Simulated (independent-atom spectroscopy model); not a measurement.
X-ray reflectivity of SnO₂ / CoSi₂ / Si

Calculated: specular X-ray reflectivity by Parratt recursion with Névot-Croce roughness and Henke factors; no beam divergence or background; θ is the grazing angle of incidence, not 2θ. Photon energy 8047.8 eV; layers from the top.

```csv
layer,density (g/cm³),thickness (nm),roughness of its top (nm)
SnO₂,6.26,6.1,0.96
CoSi₂,4.66,36.9,0.8
Si,2.33,substrate,0.38
```

(θ (°), log₁₀ R): (0.070, -0.02), (0.090, -0.02), (0.110, -0.03), (0.130, -0.03), (0.150, -0.04), (0.170, -0.05), (0.190, -0.05), (0.210, -0.06), (0.230, -0.08), (0.250, -0.09), (0.270, -0.12), (0.290, -0.18), (0.310, -0.36), (0.330, -0.50), (0.350, -0.68), (0.370, -0.91), (0.390, -0.86), (0.410, -1.01), (0.430, -1.31), (0.450, -1.30), (0.470, -1.27), (0.490, -1.47), (0.510, -1.80), (0.530, -1.79), (0.550, -1.70), (0.570, -1.85), (0.590, -2.24), (0.610, -2.42), (0.630, -2.23), (0.650, -2.23), (0.670, -2.55), (0.690, -3.13), (0.710, -2.92), (0.730, -2.69), (0.750, -2.82), (0.770, -3.41), (0.790, -3.80), (0.810, -3.15), (0.830, -3.04), (0.850, -3.33)

The reflectivity stays below one half from 0.31° on. Away from its ends the grid shows 6 minima deeper than 0.02 in log₁₀ R, and log₁₀ R is -3.3 at 0.85°.
